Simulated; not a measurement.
## CmPd (CrB-type structure)

Computed with an electronic-structure code (plane waves, PAW, 420 eV cutoff): PBE, scalar-relativistic, collinear spin, 10×10×8 k-mesh, Gaussian smearing of 0.05 eV; PAW files: the program's generated set soft_2.

```cif
data_structure
_symmetry_space_group_name_H-M 'P 1'
_symmetry_Int_Tables_number 1
_cell_length_a 5.7302
_cell_length_b 5.7302
_cell_length_c 4.5470
_cell_angle_alpha 90.000
_cell_angle_beta 90.000
_cell_angle_gamma 140.925
_cell_volume 94.11
loop_
_atom_site_label
_atom_site_type_symbol
_atom_site_fract_x
_atom_site_fract_y
_atom_site_fract_z
_atom_site_occupancy
Cm1 Cm 0.86238 0.13762 0.25000 1
Cm2 Cm 0.13762 0.86238 0.75000 1
Pd1 Pd 0.58710 0.41290 0.25000 1
Pd2 Pd 0.41290 0.58710 0.75000 1
```

The cell came from substitution into a structure type; no database entry of this phase was matched, which doesn't show that none exists.

Magnetic state: antiferromagnetic, site spin moments Cm 6.72, -6.72 μB.

The pressure at this geometry is 0.1 GPa.

Q: Which orbitals carry the states at the Fermi level, and how many states are there?

A: Within 0.1 eV of it: Cm 6d 61 %, Cm 5f 20 %, Cm 7s 9 % (shares among the projected shells; no valence p shell of Cm is among them). The density of states at the Fermi level is about 3 states/eV per cell, averaged over 0.3 eV.

Density of states (tetrahedra, averaged over 0.5 eV; states/eV per cell of 4 atoms; energy in eV from the Fermi level; projections on Löwdin-orthogonalised atomic orbitals, summed over sites):

```tsv
E	total	Cm 5f up	Cm 5f down	Pd 4d up	Pd 4d down	Cm 6d up	Cm 7s
-5.60	0.3	0.0	0.0	0.0	0.0	0.0	0.2
-5.10	0.5	0.0	0.0	0.0	0.0	0.0	0.4
-4.60	1.5	0.0	0.0	0.3	0.3	0.1	0.5
-4.10	12.0	0.6	0.6	4.2	4.2	0.8	0.7
-3.60	11.7	1.2	1.2	3.9	3.9	0.5	0.2
-3.10	23.9	7.7	7.7	3.6	3.6	0.4	0.3
-2.60	16.4	3.9	3.9	3.8	3.8	0.3	0.3
-2.10	5.8	0.6	0.6	1.9	1.9	0.2	0.3
-1.60	2.8	0.1	0.1	0.4	0.4	0.6	0.3
-1.10	1.2	0.0	0.0	0.1	0.1	0.3	0.1
-0.60	1.8	0.1	0.1	0.1	0.1	0.5	0.2
-0.10	3.0	0.2	0.2	0.1	0.1	0.8	0.3
0.40	4.8	1.1	1.1	0.1	0.1	0.9	0.2
0.90	23.4	10.3	10.3	0.3	0.3	0.9	0.1
1.40	6.7	1.4	1.4	0.2	0.2	1.5	0.1
1.90	4.5	0.3	0.3	0.2	0.2	1.4	0.1
2.40	3.5	0.2	0.2	0.1	0.1	1.2	0.1
2.90	2.4	0.1	0.1	0.1	0.1	0.9	0.1
3.40	2.3	0.0	0.0	0.1	0.1	0.8	0.2
3.90	2.1	0.0	0.0	0.1	0.1	0.8	0.1
4.40	2.8	0.0	0.0	0.1	0.1	1.1	0.2
4.90	2.8	0.0	0.0	0.1	0.1	1.1	0.2
```

Without a U the 5f levels of Cm lie too near the Fermi level, so their share of the states there, and what hangs on it, is overstated. For elements this heavy, spin–orbit coupling would shift levels and gaps; it isn't included here. The run wasn't fully tested for a lower electronic state. Site moments are of spin, integrated over atomic spheres.

The run behind this (4 atoms in its input, 2 SCF iterations) took 6 min of wall time on 2 threads (processor not recorded). The program was a development build.
